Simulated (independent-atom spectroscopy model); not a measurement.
BaMg₂As₂: ion backscattering

Material: BaMg₂As₂, density 4.105 g/cm³ (from a DFT-relaxed cell). Simulated ion backscattering from a thin film (Rutherford cross sections with L'Ecuyer screening, mean atomic weights, no energy loss or resonances); ideal resolution, and atoms about as light as the ion give no peak.

Conditions: 2 MeV ⁴He ions, scattering angle 150°.

```tsv
energy (keV)	assignment	relative intensity	kinematic factor	cross section (b/sr)
1075	Mg	8.8	0.5376	0.204
1638	As	69.6	0.8191	1.60
1794	Ba	100.0	0.8969	4.61
```

Q: How do the shares of the listed intensity compare with the atomic fractions?

A: Ba: 56.0 % of the intensity, 20.0 % of the atoms; As: 39.0 % of the intensity, 40.0 % of the atoms; Mg: 5.0 % of the intensity, 40.0 % of the atoms. The Rutherford cross section grows roughly as Z².
